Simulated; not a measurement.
A: LiTaO$_{3}$ (LiNbO3 type, space group R3c), a = b = 5.1399 Å, c = 13.7710 Å, α = β = 90.00°, γ = 120.00°
B: PdF₄ (space group Fdd2), a = 9.217 Å, b = 9.310 Å, c = 5.947 Å, α = 90.00°, β = 90.00°, γ = 90.00°
C: Ge (space group P6_3/mmc), a = 3.9984 Å, b = 3.9984 Å, c = 6.5930 Å, α = 90.00°, β = 90.00°, γ = 120.00°
D: ZnSnO$_{3}$ (LiNbO3 type, space group R3c), a = 5.2783 Å, b = 5.2783 Å, c = 14.0099 Å, α = 90.00°, β = 90.00°, γ = 120.00°

Scan: energy against volume (even scaling of the relaxed cell, symmetry kept). One method and one kind of scan serve all of them; meshes and ranges differ. All were relaxed with their symmetry unable to fall. LiTaO3 is run without spin polarisation. PdF4 is run without spin polarisation and with no Hubbard U. Spin-orbit coupling is left out. This structure of Ge comes from the Materials Project and wasn't matched to a measured cell, so whether it has been observed is unchecked; the measured ambient cells at hand have space group No. 227. ZnSnO3 was placed on the LiNbO3 prototype and relaxed; this phase is known from high-pressure synthesis.

Task: Order them by bulk modulus at fixed cell shape (fitted) (highest first) at the level PBEsol (plane waves to 420 eV, PAW, scalar-relativistic).

Result: D (185 GPa), A (125 GPa), C (67.4 GPa), B (44.6 GPa)

(A scan under strain: stresses follow from slopes of the energy per volume, elastic moduli from its curvatures.)
